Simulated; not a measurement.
How far is this Ca3Y2 from the hull?

Method: DFT PBE, scalar-relativistic, plane waves, PAW. All cells share a 420 eV cutoff and Γ-centred k meshes spaced about 0.3 Å⁻¹ or finer (0.25 for metals, 2π included). No spin polarisation.

The zero of energy is the elements' standard structures at the same level; no fitted shifts are applied.

Temperature and zero-point effects are left out.

The competitors are the elements and 1 reference phase of this chemical system (from databases or known types: Ca3Y), relaxed at the same level; other known phases may be missing.

The candidate was reached from: Ti2Cu3 type (P4/nmm).

```cif
data_structure
_symmetry_space_group_name_H-M 'P4/nmm:1'
_symmetry_Int_Tables_number 129
_cell_length_a 3.7407
_cell_length_b 3.7407
_cell_length_c 26.9616
_cell_angle_alpha 90.000
_cell_angle_beta 90.000
_cell_angle_gamma 90.000
_cell_volume 377.28
loop_
_atom_site_label
_atom_site_type_symbol
_atom_site_symmetry_multiplicity
_atom_site_Wyckoff_symbol
_atom_site_fract_x
_atom_site_fract_y
_atom_site_fract_z
_atom_site_occupancy
Ca1 Ca 2 c 0.50000 0.00000 0.05494 1
Ca2 Ca 2 c 0.50000 0.00000 0.25026 1
Ca3 Ca 2 c 0.50000 0.00000 0.64059 1
Y1 Y 2 c 0.50000 0.00000 0.45809 1
Y2 Y 2 c 0.50000 0.00000 0.84748 1
```

Q: Into what would it decompose?

A: Its formation energy is 0.087 eV/atom. The lowest competing mixture at this composition is this:

| phase | space group | source | share of atoms | ΔE_f (eV/atom) |
| --- | --- | --- | --- | --- |
| Ca | - | element | 0.6000 | 0.000 |
| Y | - | element | 0.4000 | 0.000 |

The mixture lies at 0.000 eV/atom, and the candidate lies 87 meV/atom above it. It is metastable at best. Phonons aren't part of this comparison.
